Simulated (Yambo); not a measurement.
A free-standing WTe2 monolayer (symmetry P-6m2, slab cell 16.6 Å high) under biaxial strain of -3 % in the plane; a = b = 3.3913 Å, c = 16.6000 Å, α = β = 90.00°, γ = 120.00°. With the G0W0 scissor the direct gap on the mesh is 2.27 eV.

### Question
Does this run resolve the lowest exciton, and if so, what are its energy and binding? (Yambo, PBE bands; 18×18×1 mesh, 5 valence and 5 conduction bands, static screening with 65 bands and a 3 Ry block, scissor 0.69 eV, Tamm-Dancoff, stochastic integration of W near q = 0.)

### Answer
The mesh holds a bound state, but the numbers are provisional. These are vertical excitations (zero momentum); the indirect quasiparticle gap, about 1.71 eV, is smaller than the direct one (2.30 eV on the GW mesh). The lowest state lies at 1.81 eV (dark for light along x), the direct quasiparticle gap on this mesh at 2.27 eV. Its binding energy, counted from that gap, is 0.46 eV; it spreads over about 24 k points of the mesh. Convergence with the mesh was not shown. The first optically allowed state is at 1.82 eV. The scissor comes from a G0W0 run whose convergence isn't established. Spin-orbit coupling is left out, which matters for elements this heavy: edges can move by tenths of an eV.

Geometry strained from the cell relaxed with PBEsol, atoms relaxed again.

This is a model layer cut from the bulk structure; whether it is stable on its own was not checked.

The potentials are those of PseudoDojo's stringent table.
